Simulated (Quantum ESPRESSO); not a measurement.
Field gradients of Sr$_{2}$MgMoO$_{6}$ from a PBE PAW density (pw.x of a modified build of Quantum ESPRESSO, JTH datasets) with the all-electron reconstruction of Petrilli and co-workers. The input of pw.x:

```
&CONTROL
  calculation = 'scf'
  prefix = 'x'
  pseudo_dir = './pseudo'
  outdir = './out'
  tprnfor = .true.
/
&SYSTEM
  ibrav = 0
  nat = 10
  ntyp = 4
  ecutwfc = 45
  ecutrho = 180
  occupations = 'fixed'
  nbnd = 44
/
&ELECTRONS
  conv_thr = 1e-11
/
ATOMIC_SPECIES
Sr 87.620 Sr.GGA_PBE-JTH.UPF
Mg 24.305 Mg.GGA_PBE-JTH.UPF
Mo 95.950 Mo.GGA_PBE-JTH.UPF
O 15.999 O.GGA_PBE-JTH.UPF
CELL_PARAMETERS angstrom
    0.000000000000     4.001500000000     4.001500000000
    4.001500000000     0.000000000000     4.001500000000
    4.001500000000     4.001500000000     0.000000000000
ATOMIC_POSITIONS crystal
Sr     0.250000000000     0.250000000000     0.250000000000
Sr     0.750000000000     0.750000000000     0.750000000000
Mg     0.500000000000     0.500000000000     0.500000000000
Mo     0.000000000000     0.000000000000     0.000000000000
O      0.757260000000     0.242740000000     0.242740000000
O      0.242740000000     0.757260000000     0.757260000000
O      0.242740000000     0.757260000000     0.242740000000
O      0.757260000000     0.242740000000     0.757260000000
O      0.242740000000     0.242740000000     0.757260000000
O      0.757260000000     0.757260000000     0.242740000000
K_POINTS automatic
5 5 5 0 0 0
```
The cell comes from the Materials Project (a computed structure). It is Sr2MgMoO6 in Fm-3m; whether this form has been observed was not checked. Stability against distortions was not tested. Forces on the atoms reach 0.62 eV/Å at this level. The run has no spin polarisation.

Vzz is the sum of three terms, each taken along its main axis: the smooth valence density, the ions (nucleus and frozen core) with the augmentation charges of all other spheres, and the all-electron minus smooth density in the atom's own sphere. The split hangs on the datasets.  Cores are frozen. Against all-electron runs on small test molecules, this scheme's |Vzz| missed by −2 to +6 % on O.

```csv
site,smooth valence density,ions and other spheres,own sphere,Vzz (a.u.)
"O (atoms 5, 6, 7, 8, 9, 10)",-0.347,0.365,(withheld),(withheld)
```

**Question.** Some entries are withheld; supply them.

**Answer.** 
- O (atoms 5, 6, 7, 8, 9, 10), own sphere: 0.009
- O (atoms 5, 6, 7, 8, 9, 10), Vzz (a.u.): 0.028
